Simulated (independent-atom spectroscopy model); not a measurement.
**CsMgCl₃: microprobe k-ratios**

Material: CsMgCl₃, density 3.075 g/cm³ (from a DFT-relaxed cell). k-ratios are calculated against notional pure-element standards by Monte Carlo with 8000 tracks; absorption is included, secondary fluorescence is not, and H to Be give no line.

Beam 20 keV at normal incidence, take-off angle 40°.

```
 line  mass share (%)  k-ratio  k / mass fraction  escaping fraction  mean depth (nm)
Cs Lα            50.4    0.425               0.84               0.85              830
Mg Kα             9.2   0.0373               0.40               0.28              970
Cl Kα            40.4    0.351               0.87               0.74              910
```

Run: 1.0 s of CPU time on 1 thread of Intel(R) Xeon(R) Processor @ 2.60GHz (shared host), peak memory 0.87 GiB. The time includes the standards where they had not yet been cached.
